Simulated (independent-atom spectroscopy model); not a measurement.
Calculated for a thin film: kinematic factor at the mean atomic weight, Rutherford cross section in the laboratory frame with L'Ecuyer screening, area = atoms × cross section. Energy loss, isotope splitting and nuclear resonances are left out, resolution is ideal, and atoms about as light as the ion give no peak. Conditions: 0.2 MeV ¹H ions, scattering angle 150°.

Q: Which composition gives this spectrum?

```
energy (keV)  relative intensity
       174.0                 8.2
       191.7                72.5
       193.1               100.0
```

In this model the signal per atom, relative to the largest, is 0.0824 for the peak at 174.0, 0.725 for the peak at 191.7, 1.00 for the peak at 193.1.

A. YAl₂Pd₅
B. YAlPd₂
C. Y₂Al₉Pd₃
D. YAlPd

A: D. Assignments: 174.0 Al, 191.7 Y, 193.1 Pd. Intensity over signal per atom gives Al 8.2/0.0824 ≈ 100, Y 72.5/0.725 ≈ 100, Pd 100.0/1.00 ≈ 100, in the ratio 1 : 1 : 1.
